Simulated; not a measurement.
CmP in the PtS-type structure

Computed with an electronic-structure code (plane waves, PAW, 420 eV cutoff): PBE, scalar-relativistic, collinear spin, 8×8×6 k-mesh, Gaussian smearing of 0.05 eV; PAW files: the program's generated set soft_2.

```
CELL_PARAMETERS angstrom
4.09695 0.00000 0.00000
0.00000 4.09695 0.00000
0.00000 0.00000 7.39034
ATOMIC_POSITIONS crystal
Cm 0.00000 0.50000 0.00000
Cm 0.50000 0.00000 0.50000
P 0.00000 0.00000 0.25000
P 0.00000 0.00000 0.75000
```

This is a trial structure: such lanthanide and actinide compounds mostly take the rock-salt structure.

Magnetic state: ferromagnetic, site spin moments Cm 6.55; P -0.15 μB.

**Question.** Which orbitals carry the states at the Fermi level, and how many states are there?

**Answer.** Within 0.1 eV of it: P 3p 46 %, Cm 6d 37 % (shares among the projected shells). The density of states at the Fermi level is about 2.5 states/eV per cell, averaged over 0.3 eV.

Density of states (tetrahedra, averaged over 0.3 eV; states/eV per cell of 4 atoms; energy in eV from the Fermi level; projections on Löwdin-orthogonalised atomic orbitals, summed over sites):

| E | total | Cm 5f up | Cm 5f down | P 3p | Cm 6d up | Cm 6d down |
| --- | --- | --- | --- | --- | --- | --- |
| -4.60 | 0.0 | 0.0 | 0.0 | 0.0 | 0.0 | 0.0 |
| -4.30 | 0.1 | 0.0 | 0.0 | 0.1 | 0.0 | 0.0 |
| -4.00 | 0.4 | 0.0 | 0.0 | 0.2 | 0.1 | 0.0 |
| -3.70 | 2.0 | 0.4 | 0.0 | 0.9 | 0.3 | 0.0 |
| -3.40 | 5.3 | 2.1 | 0.0 | 2.0 | 0.5 | 0.2 |
| -3.10 | 19.1 | 15.8 | 0.0 | 2.3 | 0.4 | 0.4 |
| -2.80 | 26.2 | 24.0 | 0.0 | 1.3 | 0.2 | 0.4 |
| -2.50 | 4.5 | 1.9 | 0.1 | 1.5 | 0.4 | 0.2 |
| -2.20 | 3.6 | 0.6 | 0.1 | 1.8 | 0.5 | 0.4 |
| -1.90 | 7.9 | 0.5 | 0.2 | 4.6 | 1.2 | 1.1 |
| -1.60 | 5.2 | 0.3 | 0.2 | 2.9 | 0.8 | 0.6 |
| -1.30 | 2.9 | 0.1 | 0.2 | 1.7 | 0.4 | 0.2 |
| -1.00 | 3.8 | 0.1 | 0.6 | 2.3 | 0.3 | 0.3 |
| -0.70 | 2.5 | 0.1 | 0.3 | 1.2 | 0.6 | 0.1 |
| -0.40 | 1.4 | 0.1 | 0.0 | 0.6 | 0.6 | 0.0 |
| -0.10 | 2.2 | 0.2 | 0.0 | 1.0 | 0.7 | 0.0 |
| 0.20 | 2.3 | 0.1 | 0.0 | 0.9 | 0.9 | 0.1 |
| 0.50 | 2.2 | 0.0 | 0.5 | 0.3 | 0.7 | 0.3 |
| 0.80 | 23.4 | 0.0 | 20.6 | 0.2 | 0.6 | 1.3 |
| 1.10 | 18.8 | 0.0 | 17.0 | 0.2 | 0.6 | 0.6 |
| 1.40 | 3.6 | 0.0 | 1.9 | 0.3 | 0.5 | 0.7 |
| 1.70 | 5.4 | 0.0 | 2.3 | 0.6 | 1.0 | 0.9 |
| 2.00 | 4.7 | 0.0 | 0.8 | 0.5 | 2.0 | 0.8 |
| 2.30 | 3.5 | 0.0 | 0.2 | 0.3 | 1.7 | 0.7 |
| 2.60 | 3.2 | 0.0 | 0.2 | 0.3 | 1.5 | 0.8 |
| 2.90 | 4.2 | 0.0 | 0.1 | 0.4 | 1.8 | 1.2 |
| 3.20 | 4.9 | 0.0 | 0.2 | 0.5 | 1.7 | 1.8 |
| 3.50 | 4.4 | 0.0 | 0.1 | 0.5 | 1.9 | 1.2 |
| 3.80 | 3.3 | 0.0 | 0.1 | 0.4 | 1.0 | 1.2 |
| 4.10 | 4.1 | 0.0 | 0.1 | 0.5 | 1.2 | 1.7 |

Formal charges Cm³⁺, P³⁻ leave Cm³⁺ with an open 5f⁷ shell. The run still finds no gap: within 0.1 eV of the Fermi level the projected states are 46 % P 3p, 37 % Cm 6d.

Hund's first rule gives Cm³⁺ with 7 f electrons 7 unpaired spins, a spin moment of 7 μB; the run has 6.55 μB on Cm (atomic spheres) and 7.21 f electrons on orthogonalised orbitals. The moment is close to the ion's, so in this run the shell is localised and nearly fully polarised.

Without a U the 5f levels of Cm lie too near the Fermi level, so their share of the states there, and what hangs on it, is overstated. Scalar-relativistic only: spin–orbit splittings of the heavy atoms' levels are missing. The run wasn't fully tested for a lower electronic state. Site moments are of spin, integrated over atomic spheres.

The run behind this (4 atoms in its input, 2 SCF iterations) took 2.5 min of wall time on 2 threads (processor not recorded). The program was a development build.
